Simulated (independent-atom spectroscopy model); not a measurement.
**Rb₂TaCuS₄: X-ray fluorescence**

Material: Rb₂TaCuS₄, density 4.003 g/cm³ (from a cell in the Crystallography Open Database). Calculated with the Sherman equation for a thick sample under monochromatic light: primary fluorescence only, ideal detector. Only a fixed set of main lines is modelled (Kα, Kβ; from Sc Lℓ, Lη, Lα, Lβ1-4,6,15, Lγ1-3; from Gd Mα and Mβ, which are rough), and Siegbahn partners within 80 eV are merged at their weighted mean. Lines under 1 keV or 0.3 % are left out.

Input settings:

```yaml
task: "xrf"
elements: ["Rb", "Ta", "Cu", "S"]
counts: [2, 1, 1, 4]
density: 4.003   # g/cm^3
photon_energy: 59.54   # keV
incidence_angle: 45   # deg
take_off_angle: 45   # deg
```

Conditions: 59.54 keV photons, incidence 45°, take-off 45° from the surface.

| energy (keV) | assignment | relative intensity | depth (μm) |
| --- | --- | --- | --- |
| 7.173 | Ta Lℓ | 0.44 | 11 |
| 8.041 | Cu Kα1,2 | 9.8 | 15 |
| 8.140 | Ta Lα1,2 | 13.1 | 16 |
| 8.905 | Cu Kβ1,3 | 1.7 | 20 |
| 9.213 | Ta Lβ4 | 3.3 | 16 |
| 9.343 | Ta Lβ1 | 9.4 | 17 |
| 9.488 | Ta Lβ3 | 4.5 | 17 |
| 9.651 | Ta Lβ2,15 | 2.7 | 18 |
| 10.895 | Ta Lγ1 | 1.7 | 16 |
| 11.251 | Ta Lγ2,3 | 1.7 | 14 |
| 13.375 | Rb Kα1,2 | 100.0 | 20 |
| 14.958 | Rb Kβ1,3 | 20.6 | 27 |
| 15.185 | Rb Kβ2 | 2.4 | 28 |

The depth is the 1/e sampling depth of each line in this geometry.

Q: How do the shares of the listed intensity compare with the atomic fractions?

A: Rb: 71.8 % of the intensity, 25.0 % of the atoms; Ta: 21.5 % of the intensity, 12.5 % of the atoms; Cu: 6.7 % of the intensity, 12.5 % of the atoms. Excitation, fluorescence yield and absorption in the matrix differ from line to line. No peak is listed for S (not excited, outside the range or under the cut).
